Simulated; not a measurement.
The relaxed structure here is a generated cell of TiSi2: the first start was made by a random draw of sites in a space group, and the end was not matched to a known phase here, so it may be hypothetical. Known forms of TiSi2 include space group No. 63, 70.

The end point of a relaxation of TiSi2. Space group P4mm (No. 99). The numbers are results of PBE (plane waves to 420 eV, PAW, scalar-relativistic), not measurements.

```cif
data_Si6Ti3
_chemical_formula_sum 'Si6 Ti3'
_space_group_name_H-M_alt 'P4mm'
_space_group_IT_number 99
_space_group_name_Hall 'P 4 -2'
_cell_length_a 3.64519
_cell_length_b 3.64519
_cell_length_c 10.86263
_cell_angle_alpha 90.000
_cell_angle_beta 90.000
_cell_angle_gamma 90.000
loop_
_atom_site_label
_atom_site_type_symbol
_atom_site_symmetry_multiplicity
_atom_site_Wyckoff_symbol
_atom_site_fract_x
_atom_site_fract_y
_atom_site_fract_z
_atom_site_occupancy
Si1 Si 1 b 0.50000 0.50000 0.66035 1
Si2 Si 1 a 0.00000 0.00000 0.23433 1
Si3 Si 2 c 0.00000 0.50000 0.82326 1
Si4 Si 2 c 0.00000 0.50000 0.47974 1
Ti1 Ti 2 c 0.00000 0.50000 0.06239 1
Ti2 Ti 1 b 0.50000 0.50000 0.29474 1
```

- Volume per atom: 16.04 Å³
- Band gap: zero (metallic)
- Density of states at the Fermi level: about 0.73 states/eV/atom (0.05 eV Fermi–Dirac broadening, 13×13×5 k-mesh)
- Shortest distances: Si–Si 2.54 Å; Ti–Ti 2.58 Å; Si–Ti 2.60 Å
- k-mesh: 13×13×5

Band energies at high-symmetry points (eV from the Fermi level; labels of this space group; no spin-orbit coupling), from −5 eV up to 1.5 eV:

| point | energies |
|---|---|
| Γ | -3.13 -3.13 -2.72 -2.71 -2.44 -2.32 -2.32 -1.82 -1.25 -1.25 -1.13 -0.54 -0.47 0.33 1.03 1.40 1.45 1.45 |
| X | -4.18 -3.97 -2.65 -2.41 -1.71 -1.52 -1.03 -0.83 -0.52 0.00 0.16 0.56 0.64 0.67 0.98 1.18 1.33 |
| M | -4.81 -3.69 -3.69 -2.73 -2.40 -2.40 -1.79 -1.73 -0.88 -0.88 -0.33 -0.33 0.26 0.84 |
| Z | -4.14 -3.44 -3.12 -3.12 -2.62 -2.59 -2.36 -2.36 -2.06 -1.18 -1.18 -1.13 -0.49 0.04 0.19 1.03 1.05 1.05 1.20 |
| R | -4.48 -4.43 -2.18 -1.81 -1.71 -1.49 -1.25 -1.15 -0.62 0.08 0.27 0.57 0.72 0.89 1.09 1.30 1.41 1.47 |
| A | -4.99 -3.26 -3.26 -3.07 -3.07 -2.98 -1.60 -0.97 -0.51 -0.51 -0.34 -0.34 -0.09 -0.01 |

No spin polarisation in the result.

The run could not lose the symmetry of its start, so the end can be a saddle point.
